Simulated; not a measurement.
VSb$_{2}$Se$_{4}$:
```xyz
7
Lattice="3.9630 0.0000 0.0000 -1.9815 3.4321 0.0000 0.0000 0.0000 46.0000" Properties=species:S:1:pos:R:3 pbc="T T F"
Se     0.0000     0.0000    27.9154
Sb     1.9815     1.1440    19.6278
Se     1.9815     1.1440    24.3832
Sb     0.0000     2.2880    26.3722
Se     0.0000     2.2880    21.6168
V      0.0000     0.0000    23.0000
Se     0.0000     0.0000    18.0846
```
The run is spin-polarised, in the one order tried: ferromagnetic.
The layer is periodic in x and y and isolated along z.

Relaxed with r²SCAN+D4.

Question: All from r²SCAN+D4 (plane waves, PAW), unless another level is named. Give the net moment.

Answer: 0.43 μB per atom.

Question: Predict the Bader charges.

Answer: Se -1.00 to -0.62, Sb +1.03, V +1.19 e.

Space group P-3m1 (MnBi2Te4-type). The layer was typed in or built on a layer type; whether it exists free-standing was not checked. The cell was relaxed with r²SCAN+D4 under the symmetry of its start; whether a distortion lowers the energy is not shown. Spin order of the final state: ferromagnetic, the only order run, not a proven ground state. The cell computed holds one magnetic atom, so no antiferromagnetic order was within reach. Other orbital occupations within this spin state were not tried. No Hubbard U is applied. Spin–orbit coupling is left out wherever it is not named.

Potentials: the later of the program's two PAW sets.
